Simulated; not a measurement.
## Be₂Ag: reading a single point

```xyz
6
Lattice="-0.0219 3.1198 3.1554 3.1254 -0.0377 3.1712 3.1904 3.2005 -0.1026" Properties=species:S:1:pos:R:3 pbc="T T T"
Ag    6.3032    3.1950    3.1049
Ag    1.5260    1.5812    1.5421
Be    3.9401    3.8961    3.9073
Be    3.9016    2.3616    2.3313
Be    2.3327    2.3337    3.9374
Be    2.3314    3.9350    2.3175
```

Single point with LDA, no spin polarisation. Cutoff 420 eV, PAW datasets, 5×5×5 Γ-centred k mesh, gaussian filling (width 0.2394 eV).

**Forces.** The largest is on Ag1: 0.58 eV/Å, components (-0.35, -0.38, -0.26). It makes 123° with the line to a nearest neighbour, Be5 at 2.57 Å.
**Stress.** The pressure is -5.9 GPa (compression positive), so with the atoms held at these fractions the cell would first shrink. The principal stresses -11.2, -4.7, -1.7 GPa differ, so its shape would change too.
**Formation energy.** 0.00 eV an atom against the elements' usual phases (free molecules for gases, crystals otherwise, with no correction for O₂ or N₂), too near zero to call. Relaxing would lower it.
**Electronic structure.** It is a metal, with about 0.82 states/eV a cell as the mean within 0.25 eV of the Fermi level.

Origin: a known structure type with other elements, at an estimated volume, so it need not be a known compound. Caveats: the k mesh is coarse if the cell is a metal; wide smearing.

Run time: the run behind this (6 atoms in its input) took 15 s of wall time on one thread (processor not recorded). The program was a development build.
